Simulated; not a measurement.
CoO:
```cif
data_Co2O2
_chemical_formula_sum 'Co2 O2'
_space_group_name_H-M_alt 'P 1'
_space_group_IT_number 1
_cell_length_a 5.16591
_cell_length_b 5.16591
_cell_length_c 5.16591
_cell_angle_alpha 33.704
_cell_angle_beta 33.704
_cell_angle_gamma 33.704
loop_
_space_group_symop_operation_xyz
  'x, y, z'
loop_
_atom_site_label
_atom_site_type_symbol
_atom_site_fract_x
_atom_site_fract_y
_atom_site_fract_z
_atom_site_occupancy
Co1 Co 0.00000 0.00000 0.00000 1
O1 O 0.75000 0.75000 0.75000 1
Co2 Co 0.50000 0.50000 0.50000 1
O2 O 0.25000 0.25000 0.25000 1
```
Starting moments (μB, in the order of the atoms Co O Co O): 2.6 0.0 -2.6 0.0.

Relaxed with r²SCAN.

**Question.** Which orbitals make up the states near the band edges in plane-wave PAW r²SCAN?

**Answer.** Top 1 eV of the valence band: Co 3d 87 %, O 2p 12 %. Bottom 1 eV of the conduction band: Co 3d 94 %, O 2p 5 %. Projections are on Löwdin-orthogonalised atomic valence shells; empty p or d shells of many metals are not among them.

**Question.** Tabulate the density of states.

**Answer.** States/eV per cell of 4 atoms, in 0.25 eV bins, energy from the valence-band maximum.

| E (eV) | total | Co 3d | O 2p | Co 4s |
|---|---|---|---|---|
| -7.87 | 0.70 | 0.12 | 0.45 | 0.12 |
| -7.62 | 1.16 | 0.20 | 0.76 | 0.18 |
| -7.37 | 2.14 | 0.39 | 1.41 | 0.30 |
| -7.12 | 3.62 | 0.71 | 2.40 | 0.44 |
| -6.87 | 3.59 | 0.48 | 2.71 | 0.29 |
| -6.62 | 2.19 | 0.30 | 1.65 | 0.15 |
| -6.37 | 1.13 | 0.23 | 0.78 | 0.08 |
| -6.12 | 3.40 | 0.97 | 2.27 | 0.06 |
| -5.87 | 4.83 | 1.90 | 2.79 | 0.04 |
| -5.62 | 8.26 | 3.62 | 4.50 | 0.04 |
| -5.37 | 3.42 | 1.16 | 2.17 | 0.03 |
| -5.12 | 2.72 | 0.75 | 1.86 | 0.03 |
| -4.87 | 2.63 | 0.66 | 1.89 | 0.02 |
| -4.62 | 3.21 | 0.74 | 2.39 | 0.02 |
| -4.37 | 2.67 | 0.61 | 2.00 | 0.01 |
| -4.12 | 1.17 | 0.36 | 0.79 | 0.01 |
| -3.87 | 0.78 | 0.38 | 0.39 | 0.00 |
| -3.62 | 3.02 | 2.43 | 0.56 | 0.01 |
| -3.37 | 3.91 | 3.07 | 0.78 | 0.03 |
| -3.12 | 1.18 | 0.73 | 0.42 | 0.02 |
| -2.87 | 0.07 | 0.05 | 0.02 | 0.00 |
| -2.62 | 0.44 | 0.41 | 0.03 | 0.00 |
| -2.37 | 7.88 | 6.93 | 0.83 | 0.06 |
| -2.12 | 7.13 | 5.98 | 1.02 | 0.06 |
| -1.87 | 2.72 | 1.96 | 0.66 | 0.03 |
| -1.62 | 5.81 | 3.99 | 1.61 | 0.06 |
| -1.37 | 7.73 | 5.05 | 2.44 | 0.03 |
| -1.12 | 0.29 | 0.19 | 0.10 | 0.00 |
| -0.87 | 3.21 | 2.83 | 0.33 | 0.03 |
| -0.62 | 5.48 | 4.71 | 0.68 | 0.04 |
| -0.37 | 4.18 | 3.63 | 0.52 | 0.01 |
| -0.12 | 3.12 | 2.73 | 0.38 | 0.00 |
| 0.13 | 0.00 | 0.00 | 0.00 | 0.00 |
| 0.38 | 0.00 | 0.00 | 0.00 | 0.00 |
| 0.63 | 0.00 | 0.00 | 0.00 | 0.00 |
| 0.88 | 0.13 | 0.12 | 0.01 | 0.00 |
| 1.13 | 2.24 | 2.05 | 0.16 | 0.02 |
| 1.38 | 5.63 | 5.33 | 0.25 | 0.01 |
| 1.63 | 0.00 | 0.00 | 0.00 | 0.00 |
| 1.88 | 0.00 | 0.00 | 0.00 | 0.00 |
| 2.13 | 0.65 | 0.50 | 0.03 | 0.07 |
| 2.38 | 2.51 | 1.99 | 0.21 | 0.18 |
| 2.63 | 5.81 | 4.81 | 0.68 | 0.13 |
| 2.88 | 5.90 | 4.78 | 0.93 | 0.03 |
| 3.13 | 1.33 | 1.01 | 0.23 | 0.03 |
| 3.38 | 0.10 | 0.02 | 0.02 | 0.04 |
| 3.63 | 0.11 | 0.01 | 0.02 | 0.05 |
| 3.88 | 0.13 | 0.01 | 0.02 | 0.07 |
| 4.13 | 0.15 | 0.01 | 0.03 | 0.08 |
| 4.38 | 0.17 | 0.01 | 0.04 | 0.09 |
| 4.63 | 0.21 | 0.01 | 0.04 | 0.11 |
| 4.88 | 0.23 | 0.01 | 0.05 | 0.12 |
| 5.13 | 0.27 | 0.01 | 0.06 | 0.15 |
| 5.38 | 0.33 | 0.01 | 0.07 | 0.18 |
| 5.63 | 0.39 | 0.02 | 0.08 | 0.21 |

Space group R-3m (nearly rock salt). The cell lies within 0.08 Å of space group Fm-3m (rock salt), so the lower symmetry may be a remainder of the relaxation or due to the spin order. The r²SCAN relaxation kept the symmetry of its start, as lowered by the spin order. Spin order of the final state: antiferromagnetic, chosen from 5 collinear starts compared on coarse meshes (ties went to the first, and starts can fall back to one state), not a proven ground state. Textbook magnetic order: antiferromagnetic. Other orbital occupations within this spin state were not tried. No Hubbard U is applied.

Potentials: the earlier of the program's two PAW sets. The files were generated under PBE; for other functionals the program regenerates the frozen cores, and for LDA and PBEsol the local potential too.
